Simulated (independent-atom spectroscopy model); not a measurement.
Simulated ion backscattering from a thin film (Rutherford cross sections with L'Ecuyer screening, mean atomic weights, no energy loss or resonances); ideal resolution, and atoms about as light as the ion give no peak. Conditions: 2.3 MeV ⁴He ions, scattering angle 165°.

Problem. Which composition gives this spectrum?

| energy (keV) | relative intensity |
| --- | --- |
| 1852 | 32.7 |
| 2051 | 100.0 |

In this model the signal per atom, relative to the largest, is 0.327 for the peak at 1852, 1.00 for the peak at 2051.

A. Ba₃Ge₅
B. BaGe₅
C. BaGe₂
D. BaGe

Solution. D. Assignments: 1852 Ge, 2051 Ba. Intensity over signal per atom gives Ge 32.7/0.327 ≈ 100, Ba 100.0/1.00 ≈ 100, in the ratio 1 : 1.
